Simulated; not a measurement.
A starting guess for SnC:

```xyz
2
Lattice="0.0000 2.5250 2.5250 2.5250 0.0000 2.5250 2.5250 2.5250 0.0000" Properties=species:S:1:pos:R:3 pbc="T T T"
Sn     0.0000     0.0000     0.0000
C      1.2625     1.2625     1.2625
```

### Question
What pressure does DFT-PBEsol with PAW potentials find here?

### Answer
-1.3 GPa.

### Question
Cell and atoms are relaxed under the start's symmetry. What changes?

### Answer
The volume shrinks by 1.0 % and the energy changes by -1 meV/atom; space group F-43m. Structure at the end of this first relaxation, on a coarse k-mesh:
```xyz
2
Lattice="0.0000 2.5169 2.5169 2.5169 0.0000 2.5169 2.5169 2.5169 0.0000" Properties=species:S:1:pos:R:3 pbc="T T T"
Sn     0.0000     0.0000     0.0000
C      1.2584     1.2584     1.2584
```

The start of the workflow was typed in or built on a structure type; neither database checked (COD, Materials Project) lists it. Whether it is the stable phase at ambient conditions was not checked. The PBEsol relaxation kept the symmetry of its start; of distortions, only those at the zone centre were tested. Its formation energy is positive at this level, so the cell may be metastable or incomplete. Spin–orbit coupling is left out wherever it is not named.

Potentials: the earlier of the program's two PAW sets. The files were generated under PBE; for other functionals the program regenerates the frozen cores, and for LDA and PBEsol the local potential too.
